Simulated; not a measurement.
**Ba₂TeS (ordering on rocksalt): G0W0 against its settings**

Ba₂TeS, ordered on the rocksalt lattice (P4/mmm) with 4 atoms a cell, relaxed with r2SCAN; one-shot G0W0 without spin-orbit coupling. These are computed values for a spin-unpolarised cell that may be hypothetical; none is a measurement.

```yaml
crystal:
  lattice:
    - [4.79268, 0.00000, 0.00000]
    - [0.00000, 4.79268, 0.00000]
    - [0.00000, 0.00000, 6.78397]
  atoms:
    - { symbol: S, position: [0.00000, 0.00000, 0.00000] }
    - { symbol: Ba, position: [0.00000, 0.00000, 0.50000] }
    - { symbol: Te, position: [0.50000, 0.50000, 0.50000] }
    - { symbol: Ba, position: [0.50000, 0.50000, 0.00000] }
```

Gaps are read over the mesh points alone. G0W0 values are finite-basis, finite-mesh values.
```
start  potentials      frequency model   mesh  empty bands  screening cutoff (eV)  Kohn-Sham gap (eV)  G0W0 gap (eV)       rough cost
  PBE         PAW  contour deformation  4×4×2          253                     80                1.78           2.72   5 core-minutes
  PBE         PAW  contour deformation  4×4×2          586                    140                1.78           2.85  30 core-minutes
  LDA         PAW  contour deformation  4×4×2          586                    140                1.64           2.78  30 core-minutes
```

The quasiparticle gap on this mesh is 2.85 eV (direct at Γ), against 1.78 eV from PBE: +1.07 eV. Renormalisation factors Z lie between 0.73 and 0.80.

Raising bands and cutoff together moves the gap by +0.13 eV (80 to 140 eV); the last step is still large, so the basis limit isn't reached. Starting from LDA (1.64 eV against PBE's 1.78 eV) gives 2.78 eV, -0.07 eV from G0W0@PBE at the same screening cutoff.

Hardware for the timed runs behind this: 2 threads of Arm Neoverse N1. The hosts were shared with other jobs. The program was a development build.
